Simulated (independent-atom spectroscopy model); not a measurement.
## Electron backscattering and penetration of SrHI

Material: SrHI, density 4.434 g/cm³ (from a cell in the Crystallography Open Database). Monte Carlo simulation with 6000 electron tracks, free-atom Dirac elastic cross sections and the Joy-Luo stopping power; no straggling, secondaries or channelling.

Input settings:

```yaml
task: "sem"
elements: ["Sr", "H", "I"]
counts: [1, 1, 1]
density: 4.434   # g/cm^3
beam_energy: [5, 7, 15]   # keV
tilt: 30   # deg
```

Beam tilt 30° from the normal.

```
beam (keV)  backscatter coefficient  mean exit energy / beam energy  depth holding 99 % of tracks (nm)  median deposition depth (nm)  radius holding 90 % of exits (nm)
         5                     0.42                            0.73                                240                            67                                130
         7                     0.42                            0.74                                400                           110                                210
        15                     0.44                            0.75                               1300                           370                                730
```

Run: 0.95 s of CPU time on 1 thread of Intel(R) Xeon(R) Processor @ 2.60GHz (shared host), peak memory 0.87 GiB.
